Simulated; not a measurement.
GeSe:
```cif
data_Ge4Se4
_chemical_formula_sum 'Ge4 Se4'
_space_group_name_H-M_alt 'P 1'
_space_group_IT_number 1
_cell_length_a 11.01484
_cell_length_b 3.79019
_cell_length_c 4.58926
_cell_angle_alpha 90.000
_cell_angle_beta 90.000
_cell_angle_gamma 90.000
loop_
_space_group_symop_operation_xyz
  'x, y, z'
loop_
_atom_site_label
_atom_site_type_symbol
_atom_site_fract_x
_atom_site_fract_y
_atom_site_fract_z
_atom_site_occupancy
Ge1 Ge 0.12544 0.25000 0.11773 1
Ge2 Ge 0.87456 0.75000 0.88227 1
Ge3 Ge 0.37456 0.75000 0.61773 1
Ge4 Ge 0.62544 0.25000 0.38227 1
Se1 Se 0.85119 0.25000 0.51253 1
Se2 Se 0.14881 0.75000 0.48747 1
Se3 Se 0.64881 0.75000 0.01253 1
Se4 Se 0.35119 0.25000 0.98747 1
```

Relaxed with r²SCAN+D4.

Problem. Which orbitals make up the states near the band edges in r²SCAN+D4 (plane waves, PAW)?

Solution. Top 1 eV of the valence band: Se 4p 58 %, Ge 4p 20 %, Ge 4s 19 %. Bottom 1 eV of the conduction band: Ge 4p 60 %, Se 4p 21 %, Se 4s 8 %, Ge 4s 7 %. Projections are on Löwdin-orthogonalised atomic valence shells; empty p or d shells of many metals are not among them.

Problem. Tabulate the density of states.

Solution. States/eV per cell of 8 atoms, in 0.25 eV bins, energy from the valence-band maximum.

| E (eV) | total | Se 4p | Ge 4p | Ge 4s |
|---|---|---|---|---|
| -7.85 | 3.33 | 0.93 | 0.16 | 1.89 |
| -7.60 | 2.31 | 0.64 | 0.11 | 1.26 |
| -7.35 | 1.64 | 0.44 | 0.08 | 0.88 |
| -7.10 | 1.31 | 0.33 | 0.06 | 0.70 |
| -6.85 | 1.08 | 0.26 | 0.05 | 0.57 |
| -6.60 | 0.92 | 0.21 | 0.05 | 0.49 |
| -6.35 | 0.82 | 0.17 | 0.04 | 0.44 |
| -6.10 | 0.61 | 0.11 | 0.04 | 0.33 |
| -5.85 | 0.29 | 0.06 | 0.01 | 0.15 |
| -5.60 | 0.02 | 0.00 | 0.00 | 0.01 |
| -5.35 | 0.23 | 0.13 | 0.08 | 0.01 |
| -5.10 | 1.85 | 1.05 | 0.71 | 0.06 |
| -4.85 | 3.49 | 2.01 | 1.28 | 0.12 |
| -4.60 | 4.73 | 2.79 | 1.63 | 0.20 |
| -4.35 | 4.45 | 2.71 | 1.49 | 0.16 |
| -4.10 | 4.94 | 3.08 | 1.60 | 0.14 |
| -3.85 | 5.60 | 3.55 | 1.75 | 0.17 |
| -3.60 | 5.79 | 3.71 | 1.73 | 0.21 |
| -3.35 | 4.40 | 2.82 | 1.28 | 0.18 |
| -3.10 | 5.06 | 3.30 | 1.45 | 0.19 |
| -2.85 | 6.32 | 4.28 | 1.66 | 0.20 |
| -2.60 | 5.50 | 3.85 | 1.31 | 0.18 |
| -2.35 | 5.87 | 4.15 | 1.36 | 0.21 |
| -2.10 | 5.32 | 3.70 | 1.24 | 0.25 |
| -1.85 | 5.59 | 3.44 | 1.49 | 0.54 |
| -1.60 | 4.54 | 2.59 | 1.29 | 0.54 |
| -1.35 | 5.96 | 3.28 | 1.63 | 0.87 |
| -1.10 | 5.78 | 3.25 | 1.49 | 0.89 |
| -0.85 | 4.23 | 2.38 | 0.98 | 0.77 |
| -0.60 | 3.73 | 2.18 | 0.73 | 0.73 |
| -0.35 | 2.24 | 1.39 | 0.36 | 0.44 |
| -0.10 | 0.39 | 0.25 | 0.06 | 0.07 |
| 0.15 | 0.00 | 0.00 | 0.00 | 0.00 |
| 0.40 | 0.00 | 0.00 | 0.00 | 0.00 |
| 0.65 | 0.00 | 0.00 | 0.00 | 0.00 |
| 0.90 | 0.00 | 0.00 | 0.00 | 0.00 |
| 1.15 | 0.17 | 0.03 | 0.11 | 0.01 |
| 1.40 | 1.77 | 0.32 | 1.08 | 0.14 |
| 1.65 | 2.96 | 0.61 | 1.77 | 0.22 |
| 1.90 | 4.15 | 0.92 | 2.45 | 0.27 |
| 2.15 | 4.53 | 0.99 | 2.76 | 0.23 |
| 2.40 | 4.83 | 1.07 | 3.01 | 0.18 |
| 2.65 | 5.60 | 1.31 | 3.43 | 0.17 |
| 2.90 | 6.28 | 1.52 | 3.81 | 0.16 |
| 3.15 | 6.56 | 1.61 | 4.03 | 0.14 |
| 3.40 | 6.83 | 1.72 | 4.19 | 0.15 |
| 3.65 | 6.63 | 1.67 | 4.07 | 0.13 |
| 3.90 | 6.08 | 1.46 | 3.81 | 0.08 |
| 4.15 | 5.35 | 1.31 | 3.33 | 0.06 |
| 4.40 | 5.19 | 1.33 | 3.13 | 0.06 |
| 4.65 | 5.59 | 1.46 | 3.33 | 0.06 |
| 4.90 | 4.84 | 1.28 | 2.84 | 0.06 |
| 5.15 | 4.50 | 1.18 | 2.58 | 0.06 |
| 5.40 | 4.20 | 1.11 | 2.33 | 0.06 |
| 5.65 | 3.39 | 0.93 | 1.86 | 0.05 |
| 5.90 | 2.97 | 0.82 | 1.62 | 0.04 |

Space group Pnma. The cell was relaxed with r²SCAN+D4 under the symmetry of its start. Spin–orbit coupling is left out wherever it is not named.

Potentials: the earlier of the program's two PAW sets. The files were generated under PBE; for other functionals the program regenerates the frozen cores, and for LDA and PBEsol the local potential too.
